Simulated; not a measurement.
LaAlO3:
```
CELL_PARAMETERS angstrom
      3.77586     0.00000     0.00000
      0.00000     3.77586     0.00000
      0.00000     0.00000     3.77586
ATOMIC_POSITIONS crystal
  La 0.50000 0.50000 0.50000
  Al 0.00000 0.00000 0.00000
  O  0.00000 0.50000 0.00000
  O  0.50000 0.00000 0.00000
  O  0.00000 0.00000 0.50000
```

Relaxed with HSE06. Special points in fractions of this cell's reciprocal vectors: Γ (0.000, 0.000, 0.000); X (0.000, 0.500, 0.000); M (0.500, 0.500, 0.000); R (0.500, 0.500, 0.500).

Problem. List the band energies nearest the valence-band maximum at these points for plane-wave PAW HSE06.

Solution. In eV from the valence-band maximum; about four levels below and three above (degenerate sets whole), none deeper than 8.9 eV; points with the same levels are listed once.

```csv
k,below,above
Γ,-1.58 -1.58 -1.58 -0.15 -0.15 -0.15,4.88 4.88 7.42 7.42 7.42
X,-1.82 -1.82 -1.21 -1.21,7.24 7.43 7.68
M,-1.64 -1.44 -1.44 -0.06,7.28 7.28 7.67
R,-1.60 -1.60 0.00 0.00 0.00,7.18 7.18 7.18
```

Space group Pm-3m (cubic perovskite). This is a known high-temperature phase of the composition, computed here at zero pressure and temperature. The HSE06 relaxation kept the symmetry of its start; its stability against distortions is not shown here. The hybrid was solved on a coarse mesh, the path and, where they were found, the r²SCAN edge points; its band edges are the extreme levels among these. Scalar-relativistic: spin–orbit coupling is off unless named, which matters more the heavier the elements.

Potentials: the earlier of the program's two PAW sets. The files were generated under PBE; for other functionals the program regenerates the frozen cores, and for LDA and PBEsol the local potential too.
